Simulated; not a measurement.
Input:

Relaxed PbI$_{2}$ (CdI2 type):

```
PbI2
1.0
    4.43893     0.00000     0.00000
   -2.21946     3.84423     0.00000
    0.00000     0.00000     6.74097
Pb I
1 2
Direct
  0.00000   0.00000   0.00000
  0.33333   0.66667   0.28027
  0.66667   0.33333   0.71973
```

In each cell atom 3 (I, nearest neighbour Pb at 3.184 Å; its periodic images, 4.4 Å or more away, move with it) moves by s·(1.000, 0.000, 0.000) (along Cartesian x), the rest being held.

The numbers are results of PBEsol-D3(BJ) (plane waves to 420 eV, PAW, scalar-relativistic), not measurements. k mesh 7×7×4 (Γ-centred), Fermi-Dirac smearing 0.05 eV. E stands for the smeared free energy. PbI2 was relaxed with its symmetry unable to fall. Spin-orbit coupling is left out, though I and Pb are heavy. ΔE is measured from the undisplaced structure.

The scan covers s from -0.960 to 0.960 Å in 11 points.

Task: Is this a single well or a double well?

Result: A single well with its minimum at or next to zero displacement.

Task: Is the energy the same for equal positive and negative displacements?

Result: Even: the same for both signs. With its periodic images moving along, the atom's site symmetry in this cell is 3m..

Task: What is the force constant k = d²E/ds² of this move at s = 0?

Result: 2.09 eV/Å².

(A displaced cell: forces are minus the slopes of the energy, force constants its curvatures, and phonons follow from these.)
